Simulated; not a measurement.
A sheet of Ge3H (diamond (111) sheet of 3 bilayers, P-3m1 in the vacuum cell, 8 atoms) under equal strain ε along x and y, atoms relaxed, the unnamed program at the PBE level (PAW). Strained cells keep size and symmetry, so buckling is not allowed; words on stability below refer to the unstrained layer.

```json
[
 {"ε (%)": "-4", "tension xx (N/m)": "?"},
 {"ε (%)": "-2", "tension xx (N/m)": "-3.48"},
 {"ε (%)": "0", "tension xx (N/m)": "0.00"},
 {"ε (%)": "2", "tension xx (N/m)": "2.86"},
 {"ε (%)": "4", "tension xx (N/m)": "5.06"}
]
```

Question: Fit the shown tensions and predict the withheld one.

Answer: A parabola gives σ = 0.01 + 158.4ε + (-800)ε² N/m, whose slope estimates C11 + C12. At ε = -0.04 that is -7.61 N/m. The run itself gave -7.64 N/m.

The layer was typed in or built on a layer type; whether it exists free-standing was not checked. The PBE relaxation kept the symmetry of its start; whether a distortion lowers the energy is not shown.

Potentials: the earlier of the program's two PAW sets.
